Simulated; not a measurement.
**A run on PtSe2**

```yaml
crystal:
  lattice:
    - [3.724, 0.0, 0.0]
    - [-1.862, 3.2250786037, 0.0]
    - [0.0, 0.0, 5.062]
  atoms:
    - { symbol: Pt, position: [0.0, 0.0, 0.0] }
    - { symbol: Se, position: [0.3333333333, 0.6666666667, 0.25] }
    - { symbol: Se, position: [0.6666666667, 0.3333333333, 0.75] }
kpoints:
  mp_grid: { grid: [10, 10, 7] }
scf:
  max_iter: 80
hamiltonian:
  xc: pbe
  pseudopotentials: { kind: paw }
output:
  forces: true
  stress: true
  populations: true
  efg: { contact_densities: true }
```

```sh
dft run input.yaml --threads 1 --pin off --max-ram 3072MiB --backend cpu --events-out ev --progress --plain --runs-dir out
```

Q: What happens when this input is run?

A: The program refused the input. The input holds no occupation method. The program says:

```
Error: YAML parse error: `scf.occupations.method` is required: fixed only where the cell keeps a band gap throughout the run, explicit beside scf.occupations.values (under evaluate: without them), else a smearing such as fermi_dirac (scf.occupations.width is optional; its entry in the input reference gives the default)
```

Against a sound input the change was `scf.occupations`: {method: fermi_dirac, width: 0.05} → not typed; `scf.max_iter`: not typed → 80.

With the sound settings the run converges and gives V_zz (10²¹ V/m²) Pt 8.85 (η 0.00), Se -5.28 (η 0.00). At this cell the PBE pressure is 7 GPa, so with PBE the cell would grow if it were relaxed. The largest force is 0.6 eV/Å, so the atoms aren't at the calculated equilibrium and relaxing them would move these values. With no gap above 0.1 eV, as in a metal, the gradients can converge slowly in k. Spin–orbit coupling is left out, which by the program's warning shifts gradients at and beside heavy atoms such as Pt by some per cent, and by up to a factor of two.
